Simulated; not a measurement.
Input:

Input:
```yaml
crystal:
  lattice:
    - [3.7963678664, 0.0, 0.0]
    - [0.0, 3.7963678664, 0.0]
    - [0.0, 0.0, 3.7963678664]
  atoms:
    - { symbol: W, position: [0.0, 0.0, 0.0] }
    - { symbol: O, position: [0.5, 0.0, 0.0] }
    - { symbol: O, position: [0.0, 0.0, 0.5] }
    - { symbol: O, position: [0.0, 0.5, 0.0] }
kpoints:
  mp_grid: { grid: [6, 6, 6] }
hamiltonian:
  xc: r2scan
  pseudopotentials: { kind: paw }
scf:
  occupations: { method: fixed }
output:
  optics: { e_range: [0.0, 15.0], de: 0.05, sigma: 0.1, bands: { spectra_wanted_up_to: 12 eV } }
```

Output (shortened):

```
output.optics: the spectra are integrated over the Brillouin zone by k·p interpolation around the k-points, where levels, occupations, output.optics.sigma and …
Pseudopotential: W, paw, valence charge 14
Pseudopotential: O, paw, valence charge 6
Functional definition: r2SCAN
Crystal: 4 atoms, lattice volume = 54.715 Å³
Basis set: ecut = 500 eV, 1357 PW (Γ), exchange–correlation on 120×120×120 points (64 copies of the dense FFT grid, shifted against one another)
Bands: 20, of which v1, the nominal top of the filled ones, is band 16 counted from 1 (15 counted from 0)
Symmetry: 48 space group operations
Space group: Pm-3m (ITA 221), of the structure as read, at distance tolerance 3.8e-5 Å
k-points: 20 of 216
SCF iter   1: F=—  HF=-12104.288894 eV  |F-HF|=—  |Δ(HF+E_count)|=         —  Δρ=1.38e-2  dr2=1.26e-1  dr2_τ=3.03e-1  ethr=1.77e-3  ⟨swp⟩=4.9  Hψ=1766  notcnv=0  defer=30
preconditioner: auto → Resta (q_TF=auto, 2.495 Å⁻¹)
SCF iter   2: F=—  HF=-12104.317265 eV  |F-HF|=—  |Δ(HF+E_count)|=   2.84e-2  Δρ=6.66e-3  dr2=8.24e-3  dr2_τ=9.38e-3  ethr=3.92e-4  ⟨swp⟩=2.6  Hψ=834  notcnv=0  defer=30
SCF iter   3: F=—  HF=-12104.317634 eV  |F-HF|=—  |Δ(HF+E_count)|=   3.68e-4  Δρ=3.06e-3  dr2=3.08e-3  dr2_τ=2.67e-4  ethr=2.57e-5  ⟨swp⟩=2.0  Hψ=652  notcnv=0  defer=33
SCF iter   4: F=—  HF=-12104.317742 eV  |F-HF|=—  |Δ(HF+E_count)|=   1.08e-4  Δρ=8.48e-4  dr2=2.22e-4  dr2_τ=2.63e-5  ethr=9.62e-6  ⟨swp⟩=2.0  Hψ=487  notcnv=0  defer=33
SCF iter   5: F=—  HF=-12104.317819 eV  |F-HF|=—  |Δ(HF+E_count)|=   7.67e-5  Δρ=1.60e-4  dr2=1.77e-5  dr2_τ=6.97e-7  ethr=6.93e-7  ⟨swp⟩=2.6  Hψ=722  notcnv=0  defer=19
SCF iter   6: F=—  HF=-12104.317823 eV  |F-HF|=—  |Δ(HF+E_count)|=   4.56e-6  Δρ=2.71e-5  dr2=5.64e-7  dr2_τ=1.36e-7  ethr=5.53e-8  ⟨swp⟩=2.5  Hψ=585  notcnv=0
SCF iter   7: F=—  HF=-12104.317824 eV  |F-HF|=—  |Δ(HF+E_count)|=   6.96e-7  Δρ=7.62e-6  dr2=4.61e-8  dr2_τ=1.44e-9  ethr=1.76e-9  ⟨swp⟩=2.6  Hψ=690  notcnv=0
SCF iter   8: F=—  HF=-12104.317824 eV  |F-HF|=—  |Δ(HF+E_count)|=   1.09e-7  Δρ=1.35e-6  dr2=1.35e-9  dr2_τ=4.19e-11  ethr=1.44e-10  ⟨swp⟩=2.0  Hψ=609  notcnv=0
SCF iter  10: F=-12104.317824 eV  HF=-12104.317824 eV  |F-HF|=1.82e-12  |Δ(HF+E_count)|=  8.73e-11  Δρ=8.98e-8  dr2=4.69e-12  dr2_τ=4.06e-13  ethr=1.00e-12  ⟨swp⟩=3.1  Hψ=1445  notcnv=0
SCF 1 converged in 10 iterations: F = -12104.317824 eV  dr2 = 4.69e-12
NSCF: frozen V_eff on 20 k-points
Optics k sum: 0 of 20 k-points
Optics k sum: 1 of 20 k-points
Optics k sum: 2 of 20 k-points
Optics k sum: 3 of 20 k-points
Optics k sum: 4 of 20 k-points
Optics k sum: 5 of 20 k-points
Optics k sum: 6 of 20 k-points
Optics k sum: 7 of 20 k-points
Optics k sum: 8 of 20 k-points
Optics k sum: 9 of 20 k-points
Optics k sum: 10 of 20 k-points
Optics k sum: 11 of 20 k-points
Optics k sum: 12 of 20 k-points
Optics k sum: 13 of 20 k-points
Optics k sum: 14 of 20 k-points
Optics k sum: 15 of 20 k-points
Optics k sum: 16 of 20 k-points
Optics k sum: 17 of 20 k-points
Optics k sum: 18 of 20 k-points
Optics k sum: 19 of 20 k-points
Optics k sum: 20 of 20 k-points
Optics k sum: 0 of 20 k-points
Optics k sum: 1 of 20 k-points
Optics k sum: 2 of 20 k-points
Optics k sum: 3 of 20 k-points
Optics k sum: 4 of 20 k-points
Optics k sum: 5 of 20 k-points
Optics k sum: 6 of 20 k-points
Optics k sum: 7 of 20 k-points
Optics k sum: 8 of 20 k-points
Optics k sum: 9 of 20 k-points
Optics k sum: 10 of 20 k-points
Optics k sum: 11 of 20 k-points
Optics k sum: 12 of 20 k-points
Optics k sum: 13 of 20 k-points
Optics k sum: 14 of 20 k-points
Optics k sum: 15 of 20 k-points
Optics k sum: 16 of 20 k-points
Optics k sum: 17 of 20 k-points
Optics k sum: 18 of 20 k-points
Optics k sum: 19 of 20 k-points
Optics k sum: 20 of 20 k-points
output.optics: what the bands over the 31 summed would add to eps1, eps2 and the energy-loss function is held between a lower and an upper bound (11 Lanczos …
SCF converged after 10 iterations
Free energy (F): -12104.317824 eV
Harris-Foulkes:  -12104.317824 eV  (|F-HF|=1.82e-12)
Internal energy: -12104.317824 eV  (E = F + TS)
E sigma→0 (E₀):  -12104.317824 eV
Fermi energy:    5.775540 eV
--- Per-component energies (eV) ---
  E_band       = -379.586083
  E_kinetic    = 974.061967
  E_local      = -2713.751209  (includes V_loc(G=0)·N_el)
  E_nonlocal   = 139.258083
  E_hartree    = 1000.775677
  E_xc         = -466.201282
  E_vxc        = -572.463623  (∫ρ·V_xc dr)
  E_paw        = -9071.651302  (= ΣΔE_a)
  E_vpaw       = -241.936683  (= ΣTr[D̂ρ^β])
  E_aug_tail   = 0.003180  (compensation charges beyond the density's cutoff)
  E_vtau       = 33.690840  (kinetic-family band-sum trace: ∫τ·v_τ [+ j·A + Jᵃ·Aᵃ] dr)
  E_ewald      = -1966.129166
  E_core_change = -0.683772  (= ΣΔE_core)
  E_smearing   =  0.000000  (= −TS)
  E_closure    = 0.000000  (closes the sum)
  Σ components = -12104.317824   (vs F -12104.317824, Δ=0.00e0)
  [band-id]    e_kinetic+e_local+e_nonlocal+2·e_hartree+e_vxc+e_vpaw+e_augmentation_tail+e_vtau = -379.586091   (vs E_band -379.586083, Δ=-8.49e-6)
--- Band table (eV; the first three rows and the last of 20) ---
  k-point 0: bands = ["-70.9856", "-34.4843", "-34.4843", "-34.4843", "-13.7272", "-12.9719", "-12.9719", "2.5884", "2.5884", "2.5884", "4.5526", "4.5526", "4.5526", "4.6873", "4.6873", "4.6873", "6.7094", "6.7094", "6.7094", "11.7211"]
  k-point 1: bands = ["-70.9855", "-34.5059", "-34.4833", "-34.4833", "-13.6086", "-12.9667", "-12.7526", "1.6334", "2.5461", "2.5461", "3.8442", "3.8442", "3.9727", "4.4756", "4.6476", "4.6476", "6.7230", "7.8416", "7.8416", "11.7241"]
  k-point 2: bands = ["-70.9854", "-34.5488", "-34.4813", "-34.4813", "-13.4841", "-12.9563", "-12.1043", "-0.4580", "2.3500", "2.3500", "3.1660", "3.1660", "3.4232", "4.3262", "4.6563", "4.6563", "6.7504", "9.4723", "9.4723", "11.7303"]
  k-point 19: bands = ["-70.9847", "-34.5613", "-34.5613", "-34.5613", "-11.6139", "-11.6139", "-11.6139", "-1.6603", "-1.6603", "-0.9057", "0.2685", "0.2685", "0.2685", "5.7755", "5.7755", "5.7755", "11.6595", "11.6595", "11.6595", "15.2098"]
```

Cost: about 29 core-seconds (a rough figure) on shared cores.

A made-up cell: these elements were put on the sites of a structure type; the Crystallography Open Database copy checked does not list it. COD files the formula under space group No. 2, 14, 62, 129, 130, 191, so this cell is another polymorph or a model. Its standing as an ambient phase is unchecked. The r²SCAN relaxation kept the symmetry of its start; its stability against distortions is not shown here. No spin polarisation was allowed. No Hubbard U is applied. Spin–orbit coupling is left out wherever it is not named.

Potentials: the later of the program's two PAW sets.

The program is a plane-wave DFT code.
